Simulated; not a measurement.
An input:

Input:
```yaml
crystal:
  lattice:
    - [3.9664364668, 0.0, 0.0]
    - [-1.9832182334, 3.4350347428, 0.0]
    - [0.0, 0.0, 13.0175721907]
  atoms:
    - { symbol: Ge, position: [0.0, 0.0, 0.4067914606] }
    - { symbol: Ge, position: [0.0, 0.0, 0.5932085394] }
    - { symbol: Ge, position: [0.0, 0.0, 0.9067914606] }
    - { symbol: Ge, position: [0.0, 0.0, 0.0932085394] }
    - { symbol: Ge, position: [0.3333333333, 0.6666666667, 0.3441568997] }
    - { symbol: Ge, position: [0.6666666667, 0.3333333333, 0.6558431003] }
    - { symbol: Ge, position: [0.6666666667, 0.3333333333, 0.8441568997] }
    - { symbol: Ge, position: [0.3333333333, 0.6666666667, 0.1558431003] }
kpoints:
  mp_grid: { grid: [12, 12, 4] }
basis: { xc_grid: 2 }
hamiltonian:
  xc: lda
  pseudopotentials: { kind: paw }
scf:
  occupations: { method: gaussian, width: 0.05 }
relax:
  f_tol: 0.01
  max_steps: 60
  cell: { stress_tol: 0.008 }
output: { eigenvalues: true }
```

**Question.** How many symmetry operations and irreducible k-points will the run report?

**Answer.** 24 operations, 57 of 576 k-points.

**Question.** With a cutoff of 420 eV, how many plane waves at Γ?

**Answer.** 3523.

It took roughly 2.4 core-minutes on shared server cores.

Space group P6_3/mmc. The workflow started from a Materials Project entry (that database holds measured and hypothetical structures alike); the Crystallography Open Database copy checked does not list it. It is not the phase usual at ambient conditions (space group No. 227). Symmetry was held in the LDA relaxation; whether a distortion lowers the energy is not shown.

Potentials: the later of the program's two PAW sets.

The program is a plane-wave DFT code.
